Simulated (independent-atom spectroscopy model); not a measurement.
La₃Al₁₁: electron backscattering and penetration

Material: La₃Al₁₁, density 4.042 g/cm³ (from a DFT-relaxed cell). Monte Carlo simulation with 6000 electron tracks, free-atom Dirac elastic cross sections and the Joy-Luo stopping power; no straggling, secondaries or channelling.

Beam tilt 30° from the normal.

| beam (keV) | backscatter coefficient | mean exit energy / beam energy | depth holding 99 % of tracks (nm) | median deposition depth (nm) | radius holding 90 % of exits (nm) |
| --- | --- | --- | --- | --- | --- |
| 10 | 0.37 | 0.72 | 730 | 220 | 420 |
| 25 | 0.38 | 0.72 | 3300 | 960 | 1900 |
| 30 | 0.36 | 0.73 | 4400 | 1300 | 2600 |

Run: 2.3 s of CPU time on 1 thread of Intel(R) Xeon(R) Processor @ 2.60GHz (shared host), peak memory 0.87 GiB.
